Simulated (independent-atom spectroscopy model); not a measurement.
X-ray reflectivity of Nb₂O₅ / MgO

Simulated: specular X-ray reflectivity by Parratt recursion with Névot-Croce roughness and Henke factors; no beam divergence or background; θ is the grazing angle of incidence, not 2θ. Photon energy 8047.8 eV; layers from the top.

| layer | density (g/cm³) | thickness (nm) | roughness of its top (nm) |
| --- | --- | --- | --- |
| Nb₂O₅ | 3.94 | 32.9 | 0.34 |
| MgO | 3.58 | substrate | 0.76 |

(θ (°), log₁₀ R): (0.080, -0.01), (0.110, -0.02), (0.140, -0.02), (0.170, -0.03), (0.200, -0.04), (0.230, -0.06), (0.260, -0.10), (0.290, -0.53), (0.320, -1.01), (0.350, -1.23), (0.380, -1.47), (0.410, -1.69), (0.440, -1.81), (0.470, -1.95), (0.500, -2.13), (0.530, -2.24), (0.560, -2.32), (0.590, -2.44), (0.620, -2.57), (0.650, -2.66), (0.680, -2.72), (0.710, -2.81), (0.740, -2.92), (0.770, -3.00), (0.800, -3.04), (0.830, -3.12), (0.860, -3.22), (0.890, -3.29), (0.920, -3.33), (0.950, -3.38), (0.980, -3.47), (1.010, -3.54), (1.040, -3.58), (1.070, -3.62), (1.100, -3.69), (1.130, -3.77), (1.160, -3.81), (1.190, -3.85), (1.220, -3.90), (1.250, -3.97)

The reflectivity stays below one half from 0.29° on. Away from its ends the grid shows no minima deeper than 0.02 in log₁₀ R, and log₁₀ R is -4.0 at 1.25°.
